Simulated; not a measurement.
Relaxed BaSi2 (space group P-3m1):

```
BaSi2
1.0
    4.03529     0.00000     0.00000
   -2.01765     3.49467     0.00000
    0.00000     0.00000     5.19902
Ba Si
1 2
Direct
  0.00000   0.00000   0.00000
  0.66667   0.33333   0.55891
  0.33333   0.66667   0.44109
```

Scan: atom 2 (Si, nearest neighbour Si at 2.409 Å; its periodic images, 4.0 Å or more away, move with it) is displaced along Cartesian [110], direction (0.707, 0.707, 0.000) in Cartesian axes, by s. The other atoms stay.

These are PBEsol (plane waves to 420 eV, PAW, scalar-relativistic) values and carry that method's errors. k mesh 11×11×7 (Γ-centred), Fermi-Dirac smearing 0.05 eV. The energy includes the smearing's −TS. With partly filled bands, energies and forces of such displacements shift with the k mesh and the smearing. BaSi2 was relaxed with its symmetry unable to fall. This structure of BaSi2 comes from the Materials Project and wasn't matched to a measured cell, so whether it has been observed is unchecked; the measured ambient cells at hand have space group No. 62. The zero of ΔE is the undisplaced structure. The last digit holds for this mesh only.

```json
[
 {"s (Å)": "-0.480", "ΔE (meV/cell)": "953.5"},
 {"s (Å)": "-0.384", "ΔE (meV/cell)": "629.9"},
 {"s (Å)": "-0.288", "ΔE (meV/cell)": "365.3"},
 {"s (Å)": "-0.192", "ΔE (meV/cell)": "167.4"},
 {"s (Å)": "-0.096", "ΔE (meV/cell)": "43.0"},
 {"s (Å)": "0.000", "ΔE (meV/cell)": "0.0"},
 {"s (Å)": "0.096", "ΔE (meV/cell)": "46.0"},
 {"s (Å)": "0.192", "ΔE (meV/cell)": "withheld"},
 {"s (Å)": "0.288", "ΔE (meV/cell)": "454.4"},
 {"s (Å)": "0.384", "ΔE (meV/cell)": "853.4"},
 {"s (Å)": "0.480", "ΔE (meV/cell)": "1422.6"}
]
```

Problem. Fit a polynomial form (powers 2, 3, 4) to the given rows and predict ΔE at s = 0.192.

Solution. Least squares on the 10 given rows: ΔE = (4820)·s² + (2082)·s³ + (1454)·s⁴, in meV/cell with s in Å; root-mean-square residual 4.17 meV/cell. At 0.192 the fit gives 194.4 meV/cell; the calculation gives 192.7 meV/cell, so the interpolation is off by 1.7 (+0.9 %). The quadratic term alone would give 177.7 meV/cell.

(For displaced atoms, the force is minus the slope of the energy, and its curvature is a force constant, which sets phonon frequencies.)
